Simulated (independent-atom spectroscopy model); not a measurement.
Simulated ion backscattering from a thin film (Rutherford cross sections with L'Ecuyer screening, mean atomic weights, no energy loss or resonances); ideal resolution, and atoms about as light as the ion give no peak. Conditions: 0.2 MeV ¹H ions, scattering angle 170°.

**Question.** Which composition gives this spectrum?

```csv
energy (keV),relative intensity
178.7,100.0
180.6,41.6
187.8,48.0
191.8,99.3
```

In this model the signal per atom, relative to the largest, is 0.168 for the peak at 178.7, 0.209 for the peak at 180.6, 0.484 for the peak at 187.8, 1.00 for the peak at 191.8.

A. K₂Cu₂Mo₂Cl₇
B. K₂Cu₂MoCl₆
C. K₂Cu₂Mo₃Cl₅
D. K₂CuMoCl₆

**Answer.** D. Assignments: 178.7 Cl, 180.6 K, 187.8 Cu, 191.8 Mo. Intensity over signal per atom gives Cl 100.0/0.168 ≈ 600, K 41.6/0.209 ≈ 200, Cu 48.0/0.484 ≈ 99, Mo 99.3/1.00 ≈ 99, in the ratio 6 : 2 : 1 : 1.
